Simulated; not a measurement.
# PaAg2 in the MoSi2-type structure

Computed with an electronic-structure code (plane waves, PAW, 420 eV cutoff): PBE, scalar-relativistic, collinear spin, Γ-centred 16×16×16 mesh, 0.05 eV Gaussian smearing. The datasets are the program's generated set soft_2.

```
Pa Ag
1.0
    -1.53071    1.53071    6.65768
     1.53071   -1.53071    6.65768
     1.53071    1.53071   -6.65768
Pa Ag
1 2
Cartesian
  0.0000 0.0000 0.0000
  0.0000 0.0000 4.2974
  0.0000 0.0000 9.0179
```

This is a trial structure made by placing the elements on a prototype's sites, so it needn't be the stable form.

Magnetic state: non-magnetic, site spin moments none.

Cell and atoms are those of this level's equilibrium.

Path: Γ–X–P–N–Γ–M–S | S0–Γ | X–R | G–M, with Γ = (0.000, 0.000, 0.000), X = (0.000, 0.000, 0.500), P = (0.250, 0.250, 0.250), N = (0.000, 0.500, 0.000), M = (0.500, 0.500, -0.500), S = (0.263, 0.737, -0.263), S0 = (-0.263, 0.263, 0.263), R = (-0.026, 0.026, 0.500), G = (0.500, 0.500, -0.026) in reciprocal vectors of the calculation's cell.

Levels between -6 and 6 eV from the Fermi level at the path's named points (both spins alike):
| point | below E_F (eV) | above E_F (eV) |
| --- | --- | --- |
| Γ | -5.86 -5.84 -5.06 -4.84 -4.75 -4.75 -4.06 -3.72 -3.72 -3.55 -2.14 -1.46 -1.06 | 0.04 0.65 0.86 0.86 1.30 1.52 1.71 1.71 5.09 5.09 |
| X | -5.97 -5.88 -5.68 -5.64 -4.80 -4.73 -4.17 -3.96 -3.29 -3.29 -2.38 -0.87 -0.13 | 0.02 0.46 0.84 1.31 1.46 1.49 1.90 3.10 4.02 5.55 5.68 |
| P | -5.89 -5.79 -5.78 -5.78 -4.72 -4.44 -4.44 -4.00 -3.29 -3.29 -2.37 -0.41 -0.41 -0.13 | 0.53 0.53 1.44 1.44 1.49 1.90 4.02 4.12 4.12 5.65 5.93 |
| N | -5.92 -5.68 -4.88 -4.84 -4.79 -4.77 -4.68 -4.01 -3.76 -3.74 -1.97 -1.60 -0.84 -0.42 -0.30 | 0.22 0.34 1.12 1.51 1.73 2.36 2.85 3.84 4.62 |
| M | -5.99 -5.88 -5.01 -4.79 -4.68 -4.68 -4.14 -4.06 -3.81 -3.81 -3.55 -1.50 -0.60 | 0.07 0.15 0.86 0.86 1.52 1.66 1.66 3.70 5.59 5.59 |
| S and S0 | -5.86 -5.82 -4.96 -4.78 -4.78 -4.78 -4.32 -4.31 -3.76 -3.74 -1.97 -1.38 -0.70 -0.65 -0.22 | 0.05 0.30 1.12 1.51 1.82 2.19 2.33 3.88 5.91 |
| R and G | -5.96 -5.87 -5.67 -5.64 -4.78 -4.73 -4.18 -3.97 -3.32 -3.30 -2.37 -0.97 -0.06 | 0.04 0.46 0.82 1.31 1.47 1.48 1.93 3.13 3.95 5.11 |

(1) By these bands, is it a metal or an insulator, and if it has a gap, where are the band edges on this path?

Answer:

(1) A metal: bands cross the Fermi level.

The calculation's cell holds 51 valence electrons, an odd number. Without magnetic order each band takes two, so one stays part-filled and the crystal must be a metal. (Only strong correlation, outside this picture, could make a Mott insulator of it.)

These numbers lack spin–orbit coupling. The run wasn't fully tested for a lower electronic state.

The run behind this (3 atoms in its input, 2 SCF iterations) took 79 s of wall time on 2 threads (processor not recorded). The program was a development build.
